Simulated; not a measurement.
WS$_{2}$ in space group P-6m2 (No. 187; W on 1a, S on 2h), DFT-PBE+D3(BJ) with PAW potentials. The conduction-band minimum lies on the K–Γ line, 49 % of the way from K, with 6 equivalent valleys. Second derivatives d²E/dk² of the lowest band at one valley (eV·Å²), along Cartesian directions:

| direction | d²E/dk² |
|---|---|
| [100] | 11.74 |
| [010] | 12.13 |
| [001] | 13.30 |
| [110] | 12.28 |
| [101] | 12.53 |
| [011] | 12.72 |

**Question.** Find the principal effective masses, the density-of-states mass and the conductivity mass.

**Answer.** Off-diagonal terms follow from H_xy = H[110] − (H_xx + H_yy)/2, and m*/mₑ = 7.620 eV·Å² over each eigenvalue: 0.57, 0.62, 0.66. One valley's DOS mass (m₁m₂m₃)^(1/3) = 0.62, conductivity mass 3/(Σ 1/mᵢ) = 0.62 mₑ.

**Question.** What effective density of states Nc follows at 300 K for parabolic valleys?

**Answer.** Nc = 2.509e19 × 6 × (0.62)^(3/2) ≈ 7.4e19 cm⁻³.

**Question.** With the computed static dielectric constant 9.92 (mean of the diagonal), estimate a hydrogenic donor's binding energy and radius.

**Answer.** E = 13.606 eV × 0.62/9.92² ≈ 86 meV; a = 0.529 Å × ε/m* ≈ 8.5 Å. Semilocal masses tend to be too small where the gap is.

The first step of the workflow began from a Materials Project structure, measured or hypothetical; the Crystallography Open Database copy checked does not list it. It is not the phase usual at ambient conditions (space group No. 194). The cell keeps a stress of up to 0.3 GPa. The PBE+D3(BJ) relaxation kept the symmetry of its start. At this level the phase is mechanically unstable. No spin polarisation was allowed. Spin–orbit coupling is left out wherever it is not named.

Potentials: the later of the program's two PAW sets.
